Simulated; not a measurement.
Co2Si (P4/nmm), relaxed with PBE (plane waves, PAW): a = b = 3.456 Å, c = 5.747 Å, α = β = γ = 90.00°.

```
Property                                           Result
--------------------------------  -----------------------
ΔH_f (eV/atom)                                      -0.30
spin order, net moment (μB/atom)  ferromagnetic; net 0.56
```

### Question
The same phase is relaxed and computed with r²SCAN in the same code. What are the cell and these values now?

### Answer
a = 3.4480 Å, b = 3.4480 Å, c = 5.6696 Å, α = 90.00°, β = 90.00°, γ = 90.00°.

- ΔH_f (eV/atom): -0.17
- spin order, net moment (μB/atom): ferromagnetic; net 0.63

Spin orders computed, not proven ground states: Co2Si, P4/nmm (Co on 2a, Co on 2c, Si on 2c) with PBE ferromagnetic; Co2Si, P4/nmm (Co on 2a, Co on 2c, Si on 2c) with r²SCAN ferromagnetic. Constructed cells (a structure type filled with these elements, in neither database checked): Co2Si, P4/nmm (Co on 2a, Co on 2c, Si on 2c). All cells were relaxed under the symmetry of their starts (and spin orders); stability against distortions was not tested throughout.

Potentials: the later of the program's two PAW sets.

The program is a plane-wave DFT code.

Formation energies count from the lowest solids of the elements computed at the same level, not from gases.
